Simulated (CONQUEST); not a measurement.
A self-consistent single point of SrTiO3 (P4/mmm, 5 atoms in the cell; from Materials Project mp-5229, changed as shown) with CONQUEST.

Computed with PBE, numerical atomic orbitals double-zeta with polarisation (the shipped basis), PseudoDojo norm-conserving potentials made for PBE run with CONQUEST.

The change in words: lattice vector c scaled by 0.98. Reference geometry (Pm-3m):
```xyz
5
Lattice="3.9491 0.0000 0.0000 0.0000 3.9491 0.0000 0.0000 0.0000 3.9491" Properties=species:S:1:pos:R:3 pbc="T T T"
Sr     0.0000     0.0000     0.0000
Ti     1.9745     1.9745     1.9745
O      1.9745     0.0000     1.9745
O      0.0000     1.9745     1.9745
O      1.9745     1.9745     0.0000
```

Reference input (self-consistent single point, DFT, PBE, numerical atomic orbitals double-zeta with polarisation (the shipped basis), PseudoDojo norm-conserving potentials made for PBE): basis = DZP; Diag.MPMeshX, Y, Z = 6 6 6; potentials = PseudoDojo norm-conserving PBE; Grid.GridCutoff = 140 Ha; DM.SolutionMethod = diagon; Diag.SmearingType = 1; Diag.kT = 0.000367 Ha; Diag.GammaCentred = true; Diag.MPOrder = 0; minE.SCTolerance = 1.0e-07; SC.MaxIters = 100; SC.LinearMixingFactor = 0.5. This run's input differs from it in these lines:

```diff
@@ -38,3 +38,3 @@
      0.000000000      3.949088000      0.000000000
-     0.000000000      0.000000000      3.949088000
+     0.000000000      0.000000000      3.870106000
 5
```

Output (repeated stretches shortened):

```
    new_SC_potl: Starting.  Tolerance:  0.10000E-06

    PulayMixSC: Starting Pulay mixing, A_up =  0.500 A_dn =  0.500
    PulayMixSC: Spin non-polarised calculation.
    PulayMixSC: with Kerker preconditioning, q0 =  0.100
          Harris-Foulkes Energy            :     -3910.245195463068285 eV
          (TS=0 as O(N) or entropic contribution is negligible)
          DFT Total Energy                 :     -3892.753479901397441 eV
          Total number of electrons        :        40.000000000000810
    PulayMixSC: Pulay iteration     1 residual:              0.93187E-02
   [... lines left out ...]
          (TS=0 as O(N) or entropic contribution is negligible)
          DFT Total Energy                 :     -3905.030741200738703 eV
          Total number of electrons        :        40.000001754519033
    PulayMixSC: Pulay iteration    11 residual:              0.18312E-06
          Harris-Foulkes Energy            :     -3905.030741201295314 eV
          (TS=0 as O(N) or entropic contribution is negligible)
          DFT Total Energy                 :     -3905.030741201469937 eV
          Total number of electrons        :        40.000001755064353
    PulayMixSC: Pulay iteration    12 residual:              0.26496E-07
    PulayMixSC: Reached SCF tolerance of  0.26496E-07 after     12 iterations
      | Number of electrons      =        40.000002
      |* band energy as 2Tr[K.H] =      -978.993967220365221 eV
      |  screened ion-ion energy =     -2921.607771402168964 eV
      |  Ha correction           =       -13.540638177779948 eV
      |  XC correction           =         9.111645775472585 eV
      |* Harris-Foulkes energy   =     -3905.030741201295314 eV
      |* DFT total energy        =     -3905.030741201469937 eV
      |  estimated accuracy      =         0.000000000174787 eV

    force: Forces on atoms (eV/A )
    force:  Atom   X              Y              Z
    force:     1   0.0000000000   0.0000000000  -0.0000000000
   [... zero for the other atoms too ...]

    force: Maximum force :        0.00000000(eV/A ) on atom         2 in z direction
    force: Force Residual:        0.00000000 eV/A
    force: Total stress:         -1.89728893     0.00000000     0.00000000 GPa
                             0.00000000    -1.89728893     0.00000000
                             0.00000000     0.00000000    -7.29240169
    force: Average pressure:      3.69565985 GPa

    force: Finished force
    get_E_and_F: Change in energy during last step of electronic optimisation: -0.11855E-09
```

The run converged in 12 iterations. CONQUEST prints the stress tensor with tension positive. Against the reference run the free energy goes up by 5.3 meV/atom, the pressure goes from -0.42 to 3.70 GPa and the gap on the mesh moves little (1.706 to 1.708 eV).

The program uses no crystal symmetry, so grid and mesh can part values that symmetry would make equal. The atom-centred basis is finite, which shifts total energies, pressures and gaps against plane waves. The structure comes from a collection of computed structures, made at another level of theory; the collection holds predicted forms beside known ones. Its lattice was then scaled.

Cost on one core: roughly 9 core-minutes.
